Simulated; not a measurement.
An input:

Input:
```yaml
crystal:
  lattice:
    - [3.5061159801, 0.0, 0.0]
    - [0.0, 3.5061159801, 0.0]
    - [0.0, 0.0, 3.5061159801]
  atoms:
    - { symbol: Si, position: [0.0, 0.0, 0.0] }
    - { symbol: Ni, position: [0.0, 0.5, 0.5] }
    - { symbol: Ni, position: [0.5, 0.0, 0.5] }
    - { symbol: Ni, position: [0.5, 0.5, 0.0] }
kpoints:
  mp_grid: { grid: [12, 12, 12] }
  band_path:
    path:
      - [[0.0, 0.0, 0.0], [0.0, 0.5, 0.0], [0.5, 0.5, 0.0], [0.0, 0.0, 0.0], [0.5, 0.5, 0.5], [0.0, 0.5, 0.0]]  # Γ-X-M-Γ-R-X
      - [[0.5, 0.5, 0.5], [0.5, 0.5, 0.0]]  # R-M
    npoints: 18
basis: { xc_grid: 2 }
hamiltonian:
  xc: pbe
  pseudopotentials: { kind: paw }
scf:
  n_extra_bands: 8
  convergence: { dr2_threshold: 0.0000000001 }
  occupations: { method: gaussian, width: 0.05 }
checkpoint: { write: metal.run }
output:
  forces: true
  stress: true
  eigenvalues: true
  cutoff_correction: 700 eV
  dos:
    e_range: [-15.0, 12.0]
    de: 0.05
    nscf_kmesh: { grid: [18, 18, 18] }
    projected: { site_lists: { cell: [Ni, Si] } }
```

Task: How many symmetry operations and irreducible k-points will the run report?

Result: 48 operations, 84 of 1728 k-points.

Task: With a cutoff of 420 eV, how many plane waves at Γ?

Result: 847.

It took very roughly 28 core-seconds on shared server cores.

Space group Pm-3m (Cu3Au type). The PBE relaxation kept the symmetry of its start; of distortions, only those at the zone centre were tested. No spin polarisation was allowed.

Potentials: the later of the program's two PAW sets.

The program is a plane-wave DFT code.
